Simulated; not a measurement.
Here is the system:

Relaxed SiSe2 (SiS2 type, space group Ibam):

```
CELL_PARAMETERS angstrom
     -3.15068     4.65079     2.92779
      3.15068    -4.65079     2.92779
      3.15068     4.65079    -2.92779
ATOMIC_POSITIONS crystal
  Se 0.87171 0.79484 0.66655
  Se 0.37171 0.70516 0.07686
  Se 0.62829 0.29484 0.92314
  Se 0.12829 0.20516 0.33345
  Si 0.75000 0.75000 0.00000
  Si 0.25000 0.25000 0.00000
```

In this cell atom 6 (Si, nearest neighbour Se at 2.289 Å; its periodic images, 5.86 Å or more away, move with it) is moved by s along Cartesian [110], unit vector (0.707, 0.707, 0.000); all other atoms and the cell stay fixed.

The numbers are results of PBEsol (plane waves to 420 eV, PAW, scalar-relativistic), not measurements. k mesh 6×6×6 (Γ-centred), Fermi-Dirac smearing 0.05 eV. Energies are smeared free energies. SiSe2 was relaxed with its symmetry unable to fall. The zero of ΔE is the undisplaced structure.

The scan covers s from -0.460 to 0.460 Å in 11 points.

**Question.** Is this a single well or a double well?

**Answer.** A single well with its minimum at or next to zero displacement.

**Question.** Is the energy the same for equal positive and negative displacements?

**Answer.** Even: the same for both signs. With its periodic images moving along, the atom's site symmetry in this cell is 222.

**Question.** What is the force constant k = d²E/ds² of this move at s = 0?

**Answer.** 13.0 eV/Å².

(A displaced cell: forces are minus the slopes of the energy, force constants its curvatures, and phonons follow from these.)
